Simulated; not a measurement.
A geometry of Na away from equilibrium: step 2 of the relaxation of a generated cell, Na built in the AFLOW prototype A_tP4_129_ac (A_d). Calculation: r2SCAN (plane waves to 500 eV, PAW, scalar-relativistic). Γ-centred k-mesh 8×8×11 on the run's cell, Fermi–Dirac smearing 0.05 eV.

```
CELL_PARAMETERS angstrom
      6.03309     0.00000     0.00000
      0.00000     6.03309     0.00000
      0.00000     0.00000     4.14972
ATOMIC_POSITIONS crystal
  Na 0.00000 0.00000 0.00000
  Na 0.50000 0.50000 0.00000
  Na 0.50000 0.00000 0.40451
  Na 0.00000 0.50000 0.59549
```

Predict the force on each atom, in eV/Å.


```
atom    Fx    Fy     Fz
----  ----  ----  -----
Na1   0.00  0.00   0.00
Na2   0.00  0.00   0.00
Na3   0.00  0.00   0.24
Na4   0.00  0.00  -0.24
```

What is the pressure?

+0.1 GPa, compression positive.

No spin polarisation in the result.


The start is hypothetical: it was made by placing Na on the sites of a structure type. The relaxation leaves that type and ends in body-centred cubic Na (space group No. 229), a known form, but for a slight tetragonal distortion.
